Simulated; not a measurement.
The cell whose phonons are given is a generated cell of W: the first start was made by placing the elements on the sites of a structure type, and the end was not matched to a known phase here, so it may be hypothetical. Known forms of W include space group No. 229.

Phonons of a relaxed structure of W by density-functional perturbation theory (low response-accuracy setting, no LO–TO term) at Γ and zone-boundary points with q components 0 or ½ of the primitive reciprocal vectors. All values below come from r2SCAN (plane waves to 500 eV, PAW, scalar-relativistic). Γ-centred k-mesh 20×20×20, Fermi–Dirac smearing 0.05 eV. The values are rounded to 5 cm⁻¹; in metals and narrow-gap cells they move by 10 % and more with mesh and smearing.

```
CELL_PARAMETERS angstrom
      0.00000     2.00895     2.00895
      2.00895     0.00000     2.00895
      2.00895     2.00895     0.00000
ATOMIC_POSITIONS crystal
  W  0.00000 0.00000 0.00000
```

Space group Fm-3m (No. 225), fcc (Cu type).

```tsv
q	wavenumbers (cm⁻¹; i marks imaginary)
Γ	0 (×3)
L (½, 0, 0)	25i (×2), 235
X (½, ½, 0)	100 (×2), 215
```

**Question.** What do these wavenumbers say about the structure?

**Answer.** It is dynamically unstable: imaginary modes at L (½, 0, 0) (25i cm⁻¹).

**Question.** The atoms are displaced along the most unstable mode at L (½, 0, 0) (one member of a degenerate set) (largest move 0.15 Å) and cell and atoms are relaxed. What results?

**Answer.** The pattern moves W by 1.00 (largest amplitude of each element, relative to the largest of all) and lowers the symmetry to P-1 (No. 2) in a cell of 2 atoms. On relaxation it does not go back: it reaches Im-3m (No. 229), bcc (W type), 0.56 eV/atom below the parent; volume -1.8 %.

```cif
data_W2
_chemical_formula_sum 'W2'
_space_group_name_H-M_alt 'Im-3m'
_space_group_IT_number 229
_space_group_name_Hall '-I 4 2 3'
_cell_length_a 3.16984
_cell_length_b 3.16984
_cell_length_c 3.16984
_cell_angle_alpha 90.000
_cell_angle_beta 90.000
_cell_angle_gamma 90.000
loop_
_atom_site_label
_atom_site_type_symbol
_atom_site_symmetry_multiplicity
_atom_site_Wyckoff_symbol
_atom_site_fract_x
_atom_site_fract_y
_atom_site_fract_z
_atom_site_occupancy
W1 W 2 a 0.00000 0.00000 0.00000 1
```
(The calculation used a cell of 1 atom; values per cell refer to that cell.)

No spin polarisation in the result.
